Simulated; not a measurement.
A Si vacancy next to N started on a Si site in zincblende SiC, 63 atoms, charge +1

These are results of DFT, PBEsol, PAW, plane waves, not measurements.

Command:

```sh
dft run in.yaml --threads 4 --pin off --max-ram 61750MiB --runs-dir r --events-out ev --progress --plain --backend cuda --devices 0, --max-vram 37GiB
```

The input less its lattice and atoms:

```yaml
crystal:
  symmetry: { detect: false }
kpoints:
  mp_grid: { grid: [1, 1, 1], shift: [0.25, 0.25, 0.25] }
hamiltonian:
  xc: pbesol
total_charge: 1
scf:
  occupations: { method: fermi_dirac, width: 0.01 }
relax:
  f_tol: 0.03
  max_steps: 80
  escape_saddle: false
  adjacent_minimum: "off"
output:
  forces: true
  eigenvalues: true
  populations: true
  charged_corrections: { epsilon: 9.7 }
```

Start:

```xyz
63
Lattice="8.7137 0.0000 0.0000 0.0000 8.7137 0.0000 0.0000 0.0000 8.7137" Properties=species:S:1:pos:R:3 pbc="T T T"
Si    0.0261    8.7083    8.6999
Si    0.0372    0.0071    4.3407
Si    8.6848    4.3795    0.0213
Si    8.6803    4.3376    4.3571
Si    4.3343    8.7024    0.0002
Si    4.3605    0.0106    4.3632
Si    4.3799    4.3916    8.6942
Si    2.1547    2.2066    8.6960
Si    2.1914    6.5334    0.0192
Si    2.1666    6.5588    4.3690
Si    6.5224    2.2102    8.6957
Si    6.5255    2.1725    4.3566
Si    6.5383    6.5345    0.0200
Si    6.5102    6.5023    4.3738
Si    2.1392    8.6908    2.1697
Si    2.1708    8.7104    6.5014
Si    2.1859    4.3456    2.1636
Si    2.2027    4.4047    6.5367
Si    6.5069    8.6857    2.1632
Si    6.5211    0.0144    6.5329
Si    6.5015    4.3655    2.1887
Si    6.4977    4.3309    6.5341
Si    8.7130    2.1818    2.1617
Si    0.0388    2.1956    6.5736
Si    8.6939    6.5174    2.1875
Si    8.7008    6.5140    6.5482
Si    4.3618    2.2168    2.1802
Si    4.3294    2.1728    6.5195
Si    4.3740    6.5275    2.1590
Si    4.3667    6.5324    6.5433
C     1.1241    1.0842    1.0809
C     1.0896    1.0830    5.4042
C     1.1057    5.4389    1.1062
C     1.0853    5.4616    5.4345
C     5.4523    1.0757    1.1081
C     5.3898    1.0789    5.4539
C     5.4374    5.4107    1.0785
C     5.4556    5.4728    5.4484
C     3.2730    3.2727    1.0821
C     3.2635    3.2546    5.4767
C     3.3046    7.6173    1.0792
C     3.2280    7.6129    5.4416
C     7.6053    3.2470    1.0852
C     7.6462    3.2823    5.4323
C     7.6174    7.6278    1.0530
C     7.6063    7.5801    5.4450
C     3.2868    1.0707    3.2603
C     3.2916    1.0726    7.6523
C     3.2518    5.4525    3.3032
C     3.2651    5.3974    7.6393
C     7.6259    1.0602    3.2734
C     7.6147    1.1185    7.6474
C     7.6448    5.4474    3.2674
C     7.6326    5.4578    7.6093
C     1.1043    3.2592    3.2949
C     1.0845    3.2713    7.6494
C     1.0784    7.6102    3.2359
C     1.1086    7.6239    7.6226
C     5.4179    3.2634    3.3081
C     5.4742    3.2682    7.6394
C     5.4604    7.6305    3.2721
C     5.4482    7.6482    7.6100
N     2.2272    2.1540    4.3618
```

Steps:

| step | energy less the first (eV) | largest force component (eV/Å) |
| --- | --- | --- |
| start | 0.000 | 1.987 |
| 1 | -1.853 | 1.749 |
| 2 | -2.921 | 0.539 |
| 3 | -3.000 | 0.398 |
| 4 | -3.019 | 0.209 |
| 5 | -3.060 | 0.639 |
| 6 | -3.194 | 0.876 |
| 7 | -3.491 | 0.774 |
| 8 | -3.498 | 1.603 |
| 9 | -3.668 | 0.340 |
| 10 | -3.672 | 0.244 |
| 11 | -3.678 | 0.467 |
| 12 | -3.687 | 0.051 |
| 13 | -3.687 | 0.051 |
| 14 | -3.688 | 0.009 |

A structure on the way, about -3.49 eV from the start:

```xyz
63
Lattice="8.7137 0.0000 0.0000 0.0000 8.7137 0.0000 0.0000 0.0000 8.7137" Properties=species:S:1:pos:R:3 pbc="T T T"
Si    8.7011    8.7036    0.0116
Si    8.6623    8.6626    4.3679
Si    0.0073    4.3575    0.0027
Si    0.0467    4.3267    4.3885
Si    4.3654    0.0083    0.0036
Si    4.3257    0.0417    4.3881
Si    4.3543    4.3547    8.6797
Si    2.1782    2.1742    8.7073
Si    2.1780    6.5139    0.0003
Si    2.1865    6.5321    4.3912
Si    6.5120    2.1739    0.0069
Si    6.5382    2.1898    4.3972
Si    6.5339    6.5368    8.7086
Si    6.5253    6.5181    4.3390
Si    2.1518    0.0459    2.2135
Si    2.1657    8.6680    6.5646
Si    2.2265    4.3256    2.1848
Si    2.1284    4.3409    6.4620
Si    6.5215    0.0105    2.1765
Si    6.5285    8.6961    6.5526
Si    6.5515    4.3863    2.1881
Si    6.5331    4.3801    6.5094
Si    0.0468    2.1437    2.2159
Si    8.6633    2.1589    6.5672
Si    0.0104    6.5230    2.1698
Si    8.6965    6.5300    6.5529
Si    4.3313    2.2383    2.1914
Si    4.3460    2.1460    6.4584
Si    4.3886    6.5334    2.1924
Si    4.3789    6.5187    6.5060
C     1.0890    1.0886    1.0832
C     0.9490    0.9529    5.5435
C     1.0981    5.4205    1.1057
C     1.0757    5.4655    5.4489
C     5.4179    1.1049    1.1120
C     5.4665    1.0816    5.4485
C     5.4494    5.4467    1.0850
C     5.5668    5.5480    5.5098
C     3.2759    3.2767    1.0606
C     3.0201    3.0308    5.2665
C     3.2557    7.6553    1.1155
C     3.2703    7.6318    5.4561
C     7.6596    3.2572    1.1135
C     7.6360    3.2635    5.4615
C     7.6202    7.6223    1.1057
C     7.6138    7.6162    5.4683
C     3.1669    1.2904    3.3819
C     3.2512    1.0915    7.6105
C     3.1609    5.5478    3.1581
C     3.2705    5.4230    7.5730
C     7.6208    1.0831    3.2668
C     7.5971    1.0691    7.6527
C     7.6707    5.4230    3.2664
C     7.6317    5.4328    7.6484
C     1.2929    3.1545    3.3934
C     1.0870    3.2549    7.6157
C     1.0823    7.6255    3.2679
C     1.0713    7.5992    7.6502
C     5.5732    3.1740    3.1647
C     5.4118    3.2715    7.5701
C     5.4210    7.6654    3.2685
C     5.4336    7.6322    7.6450
N     2.4133    2.4144    4.1972
```

End:

```
Si C N
1.0
     8.71371    0.00000    0.00000
     0.00000    8.71371    0.00000
     0.00000    0.00000    8.71371
Si C N
30 32 1
Direct
  0.99858 0.99848 0.00165
  0.99697 0.99689 0.50080
  0.00118 0.49952 0.00035
  0.00617 0.49602 0.50279
  0.49961 0.00111 0.00034
  0.49611 0.00608 0.50279
  0.50041 0.50031 0.99592
  0.24995 0.24987 0.99848
  0.25045 0.74691 0.00150
  0.25214 0.75010 0.50318
  0.74703 0.25036 0.00152
  0.75017 0.25205 0.50315
  0.75008 0.74998 0.99963
  0.74793 0.74784 0.49643
  0.24678 0.00604 0.25449
  0.24779 0.99567 0.75331
  0.25652 0.49863 0.24951
  0.24492 0.49686 0.74188
  0.74905 0.00155 0.24993
  0.74823 0.99829 0.75235
  0.75103 0.50319 0.25071
  0.74999 0.50060 0.74751
  0.00613 0.24669 0.25449
  0.99573 0.24772 0.75330
  0.00164 0.74894 0.24993
  0.99840 0.74814 0.75236
  0.49873 0.25642 0.24949
  0.49698 0.24483 0.74187
  0.50330 0.75098 0.25068
  0.50068 0.74990 0.74753
  0.12522 0.12512 0.12404
  0.10300 0.10292 0.64485
  0.12632 0.62222 0.12715
  0.12453 0.62704 0.62495
  0.62232 0.12623 0.12713
  0.62715 0.12442 0.62495
  0.62536 0.62527 0.12387
  0.63813 0.63808 0.63367
  0.37623 0.37614 0.12111
  0.33992 0.33980 0.60487
  0.37389 0.87904 0.12802
  0.37471 0.87742 0.62574
  0.87912 0.37380 0.12802
  0.87749 0.37463 0.62573
  0.87444 0.87434 0.12703
  0.87252 0.87242 0.62815
  0.36413 0.14844 0.38686
  0.37317 0.12480 0.87377
  0.36673 0.63649 0.36463
  0.37472 0.62115 0.86887
  0.87587 0.12497 0.37533
  0.87056 0.12329 0.87962
  0.88026 0.62253 0.37504
  0.87579 0.62312 0.87747
  0.14854 0.36404 0.38686
  0.12487 0.37308 0.87377
  0.12506 0.87576 0.37533
  0.12338 0.87046 0.87962
  0.63653 0.36664 0.36465
  0.62124 0.37464 0.86885
  0.62262 0.88018 0.37504
  0.62321 0.87570 0.87748
  0.28134 0.28125 0.47483
```

The calculation finished and met its thresholds.

Time: 29 s of wall time on one NVIDIA H100 with 4 processor threads, on a host shared with other runs; peak host memory 1.2 GiB.

(1) How much energy did the relaxation gain, and which atom moved most?

Results:

(1) 3.69 eV in 14 steps, from a start with small random displacements; atom 40 (C) moved 0.47 Å, the median atom 0.05 Å (drift of the whole cell removed).
